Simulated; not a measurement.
A slice through CdTe (rock salt). The slice is one period of a {110} plane (indices of the conventional cell) through atoms, with edges u (4.19 Å) and v (5.93 Å, at 90° to u); positions are given as fractions (u, v).

These are LDA (plane waves to 420 eV, PAW, scalar-relativistic) values and carry that method's errors. k mesh 14×14×14. Inside the PAW spheres the values are not all-electron values, and peaks at nuclei hang on which shells count as valence. CdTe was relaxed with its symmetry unable to fall. Spin-orbit coupling is left out, though Te is heavy. The relaxation of CdTe began in Pnma and ended in this group. This is one of several known forms of CdTe; the measured ambient cells at hand have space group No. 216.

```
|9999886644222211111111222244668899|
|8888775533221111111111112233557788|
|6666554422221100000000112222445566|
|4444333322110000000000001122333344|
|3333222211110000000000001111222233|
|3333222211110000000000001111222233|
|3333332222110000000000001122223333|
|4444443322221100000000112222334444|
|6655444433221111000011112233444455|
|7777664444332211111111223344446677|
|9988775544332211111111223344557788|
|9999776644332211111111223344667799|
|9988775544332211111111223344557788|
|7777664444332211111111223344446677|
|6655444433221111000011112233444455|
|4444443322221100000000112222334444|
|3333332222110000000000001122223333|
|3333222211110000000000001111222233|
|3333222211110000000000001111222233|
|4444333322110000000000001122333344|
|6666554422221100000000112222445566|
|8888775533221111111111112233557788|
|9999886644222211111111222244668899|
|9999886644332211111111223344668899|
```
Scale: ten equal steps from -1.57 (start of '0') to 1.42 (end of '9'), in the order '0123456789'. Values: log₁₀ of the valence density in e/Å³. The map has 17 points along u (two characters each, u = 0 at the left) and 24 along v (v = 0 in the bottom row). The scale is logarithmic, as a density can span decades between atoms and voids.

**Question.** Where are the atoms on this slice, and which are they?

**Answer.** Cd at (0.00, 0.00); Te at (0.00, 0.50).
